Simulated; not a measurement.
CaTe:
```xyz
2
Lattice="0.0000 3.1044 3.1044 3.1044 0.0000 3.1044 3.1044 3.1044 0.0000" Properties=species:S:1:pos:R:3 pbc="T T T"
Ca     0.0000     0.0000     0.0000
Te     3.1044     3.1044     3.1044
```

Relaxed with LDA. Special points in fractions of this cell's reciprocal vectors: Γ (0.000, 0.000, 0.000); X (0.500, 0.000, 0.500); U (0.625, 0.250, 0.625); K (0.375, 0.375, 0.750); L (0.500, 0.500, 0.500); W (0.500, 0.250, 0.750).

**Question.** List the band energies nearest the valence-band maximum at these points for DFT-LDA with PAW potentials.

**Answer.** In eV from the valence-band maximum; about four levels below and three above (degenerate sets whole), none deeper than 8.9 eV; points with the same levels are listed once.

```json
[
 {"k": "Γ", "below": "0.00 0.00 0.00", "above": "2.77 2.77 2.77"},
 {"k": "X", "below": "-2.98 -1.19 -1.19", "above": "1.21 3.49 4.03"},
 {"k": "U", "below": "-2.69 -2.45 -1.33", "above": "2.38 4.40 4.63"},
 {"k": "L", "below": "-3.74 -1.36 -1.36", "above": "3.66 4.42 4.42"},
 {"k": "W", "below": "-2.39 -2.39 -2.00", "above": "3.56 3.56 3.89"}
]
```

Space group Fm-3m (rock salt). Symmetry was held in the LDA relaxation; of distortions, only those at the zone centre were tested. Spin–orbit coupling is left out wherever it is not named.

Potentials: the later of the program's two PAW sets.
